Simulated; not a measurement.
Varying the input for ZrOs$_{3}$

All trials start from this input:

```yaml
crystal:
  lattice:
    - [3.996587, 0.0, 0.0]
    - [0.0, 3.996587, 0.0]
    - [0.0, 0.0, 3.996587]
  atoms:
    - { symbol: Zr, position: [0.0, 0.0, 0.0] }
    - { symbol: Os, position: [0.5, 0.5, 0.0] }
    - { symbol: Os, position: [0.5, 0.0, 0.5] }
    - { symbol: Os, position: [0.0, 0.5, 0.5] }
basis:
  ecutwfc: 420
kpoints:
  mp_grid: { grid: [4, 4, 4] }
hamiltonian:
  xc: pbe
scf:
  occupations: { method: gaussian, width: 0.1 }
output:
  forces: true
  stress: true
  eigenvalues: true
```

Command:

```bash
dft run input.yaml --threads 1 --pin off --max-ram 1331MiB --backend cpu --events-out ev --progress --plain --runs-dir out
```

The run converges in 6 SCF iterations on 10 irreducible k-points: pressure -1.44 GPa, no gap.

These settings were drawn at random to show what each does; none of the numbers is a converged property of the crystal. Each trial's input is given as a difference from the reference's; energies are extrapolated to zero smearing where there is one, and pressure is positive in compression. Charged cells sit in a uniform background, and their pressures hang on that convention.

**Question.** Trial 1:

```diff
 basis:
-  ecutwfc: 420
+  ecutwfc: 300
 kpoints:
-  mp_grid: { grid: [4, 4, 4] }
+  mp_grid: { grid: [1, 1, 1] }
 hamiltonian:
-  xc: pbe
+  xc: lda
 scf:
-  occupations: { method: gaussian, width: 0.1 }
+  occupations: { method: cold, width: 0.064 }
```

How does this run end?

**Answer.** The run converges in 36 SCF iterations on 1 irreducible k-point: pressure -12.39 GPa, no gap. It warns that the cutoff lies under the recommended one, 420 eV for these potentials.

**Question.** Trial 2 (origin moved):

```diff
 crystal:
   atoms:
-    - { symbol: Zr, position: [0.0, 0.0, 0.0] }
-    - { symbol: Os, position: [0.5, 0.5, 0.0] }
-    - { symbol: Os, position: [0.5, 0.0, 0.5] }
-    - { symbol: Os, position: [0.0, 0.5, 0.5] }
+    - { symbol: Zr, position: [0.075, 0.686, 0.92] }
+    - { symbol: Os, position: [0.575, 1.186, 0.92] }
+    - { symbol: Os, position: [0.575, 0.686, 1.42] }
+    - { symbol: Os, position: [0.075, 1.186, 1.42] }
```

What does the program give?

**Answer.** The run converges in 6 SCF iterations on 10 irreducible k-points: the reference's energy to 0.01 meV per atom, pressure -1.44 GPa, no gap.

**Question.** Trial 3 (origin moved):

```diff
 crystal:
   atoms:
-    - { symbol: Zr, position: [0.0, 0.0, 0.0] }
-    - { symbol: Os, position: [0.5, 0.5, 0.0] }
-    - { symbol: Os, position: [0.5, 0.0, 0.5] }
-    - { symbol: Os, position: [0.0, 0.5, 0.5] }
+    - { symbol: Zr, position: [0.794, 0.218, 0.341] }
+    - { symbol: Os, position: [1.294, 0.718, 0.341] }
+    - { symbol: Os, position: [1.294, 0.218, 0.841] }
+    - { symbol: Os, position: [0.794, 0.718, 0.841] }
+  symmetry: { detect: true }
 basis:
+  precision: f64
 kpoints:
-  mp_grid: { grid: [4, 4, 4] }
+  mp_grid: { grid: [2, 2, 2], shift: [0.62, 0.64, 0.17] }
 hamiltonian:
-  xc: pbe
+  xc: pw92
```

What happens?

**Answer.** The run converges in 7 SCF iterations on 8 irreducible k-points: pressure -15.04 GPa, no gap. It warns that the mesh lowers the symmetry.

**Question.** Trial 4:

```diff
 basis:
-  ecutwfc: 420
+  ecutwfc: 170
 kpoints:
+  band_path: { path: ["Γ", Z9, X], npoints: 5 }
 scf:
+  max_iter: 67
```

What does the program give?

**Answer.** The program refuses the input:

```text
Error: YAML parse error: error: line 15 column 22: kpoints.band_path.path[1]: unknown high-symmetry label `Z9` — for an off-label point use a fractional reciprocal coordinate `[kx, ky, kz]`, each a number such as 0.5 or 1/3
```

Next try, with these keys changed back:

```diff
 kpoints:
-  band_path: { path: ["Γ", Z9, X], npoints: 5 }
```

The run converges in 8 SCF iterations on 10 irreducible k-points: energy 15.48 eV per atom above the reference, pressure -55.80 GPa (unreliable at so low a cutoff), no gap. It warns that the cutoff lies under the recommended one, 420 eV for these potentials.

**Question.** Trial 5:

```diff
 output:
-  forces: true
-  stress: true
+  forces: false
+  stress: false
```

How does this run end?

**Answer.** The run converges in 6 SCF iterations on 10 irreducible k-points: the reference's energy to 0.01 meV per atom, no gap.

**Question.** Trial 6:

```diff
 crystal:
   atoms:
-    - { symbol: Os, position: [0.0, 0.5, 0.5] }
+    - { symbol: D, position: [0.0, 0.5, 0.5] }
 basis:
-  ecutwfc: 420
+  ecutwfc: 530
 kpoints:
-  mp_grid: { grid: [4, 4, 4] }
+  mp_grid: { grid: [1, 1, 1] }
 hamiltonian:
-  xc: pbe
+  xc: pbesol
 scf:
+  max_iter: 67
 output:
+  populations: true
```

What does the program give?

**Answer.** The program refuses the input:

```text
Error: YAML parse error: error: line 10 column 17: `D` is not an element symbol (H … Og, case-exact)
```

Next try, with these keys changed back:

```diff
 crystal:
   atoms:
-    - { symbol: D, position: [0.0, 0.5, 0.5] }
+    - { symbol: Os, position: [0.0, 0.5, 0.5] }
```

The run converges in 11 SCF iterations on 1 irreducible k-point: pressure -6.81 GPa, no gap.

**Question.** Trial 7:

```diff
 crystal:
   atoms:
-    - { symbol: Zr, position: [0.0, 0.0, 0.0] }
-    - { symbol: Os, position: [0.5, 0.5, 0.0] }
-    - { symbol: Os, position: [0.5, 0.0, 0.5] }
-    - { symbol: Os, position: [0.0, 0.5, 0.5] }
+    - { symbol: Zr, position: [0.0, 0.0, 0.0], spin: 5.0 }
+    - { symbol: Os, position: [0.5, 0.5, 0.0], spin: 5.0 }
+    - { symbol: Os, position: [0.5, 0.0, 0.5], spin: 5.0 }
+    - { symbol: Os, position: [0.0, 0.5, 0.5], spin: 5.0 }
 kpoints:
-  mp_grid: { grid: [4, 4, 4] }
+  mp_grid: { grid: [1, 1, 1], shift: [0.19, 0.53, 0.3] }
 hamiltonian:
-  xc: pbe
+  xc: blyp
 scf:
+  lower_state_search: "off"
 output:
+  populations: true
+magnetization:
+  spin_polarized: true
+  magnetic_field: 100
```

What does the program give?

**Answer.** The run converges in 17 SCF iterations on 1 irreducible k-point: pressure 21.27 GPa, cell moment 2.00 μB (in the typed magnetic field). It warns that the starting moments were lost.

**Question.** Trial 8:

```diff
+total_charge: -0.1
 hamiltonian:
-  xc: pbe
+  xc: lda
```

What does the program give?

**Answer.** The run converges in 6 SCF iterations on 10 irreducible k-points: pressure -15.94 GPa (with the neutralising background of the charged cell), no gap.

Wall times with 4 atoms in the input, where recorded: PBE single point (4 runs), 2.3 to 4.4 s each; PBEsol single point, 3.6 s; LDA single point (3 runs), 3.1 to 3.9 s each; BLYP single point, 5.6 s. They ran on one thread (processor not recorded). Each time covers all that its run computed. The program was a development build.
